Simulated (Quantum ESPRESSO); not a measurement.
## Quadrupole interaction in CO2

```yaml
crystal:
  lattice:
    - [5.49707, 0.00000, 0.00000]
    - [0.00000, 5.49707, 0.00000]
    - [0.00000, 0.00000, 5.49707]
  atoms:
    - { symbol: C, position: [0.00000, 0.00000, 0.00000] }
    - { symbol: C, position: [0.50000, 0.00000, 0.50000] }
    - { symbol: C, position: [0.50000, 0.50000, 0.00000] }
    - { symbol: C, position: [0.00000, 0.50000, 0.50000] }
    - { symbol: O, position: [0.12254, 0.12254, 0.12254] }
    - { symbol: O, position: [0.87746, 0.87746, 0.87746] }
    - { symbol: O, position: [0.37746, 0.87746, 0.62254] }
    - { symbol: O, position: [0.62254, 0.12254, 0.37746] }
    - { symbol: O, position: [0.62254, 0.37746, 0.87746] }
    - { symbol: O, position: [0.37746, 0.62254, 0.12254] }
    - { symbol: O, position: [0.87746, 0.62254, 0.37746] }
    - { symbol: O, position: [0.12254, 0.37746, 0.62254] }
```
The cell comes from the Materials Project (a computed structure). It is CO2 in Pa-3; whether this form has been observed was not checked. Stability against distortions was not tested.

Principal values are ordered |Vxx| ≤ |Vyy| ≤ |Vzz|, η = (Vxx − Vyy)/Vzz, and C_Q = eQVzz/h is given by its size. Cores are frozen. Against all-electron runs on small test molecules, this scheme's |Vzz| missed by +9 % on C, −2 to +6 % on O. Static lattice: thermal averaging is not included.

Quadrupole moments taken as inputs (sizes, barn, from the tables of PySCF and pymatgen): ¹⁷O 0.0256.

**Question.** What do the calculations give at each independent site (field gradients by the PAW reconstruction of the field gradient on a scalar-relativistic PBE ground state (a modified build of Quantum ESPRESSO, JTH datasets), 22.5 Ha, k-mesh 4×4×4 through Γ)?

**Answer.** 
```json
[
 {"site": "C (atoms 1, 2, 3, 4)", "site symmetry": "-3", "Vzz (a.u.)": "-0.518", "η_Q": "0.00", "∣C_Q∣ (MHz)": "–"},
 {"site": "O (atoms 5, 6, 7, 8, 9, 10, …)", "site symmetry": "3", "Vzz (a.u.)": "0.719", "η_Q": "0.00", "∣C_Q∣ (MHz)": "4.33 (¹⁷O)"}
]
```
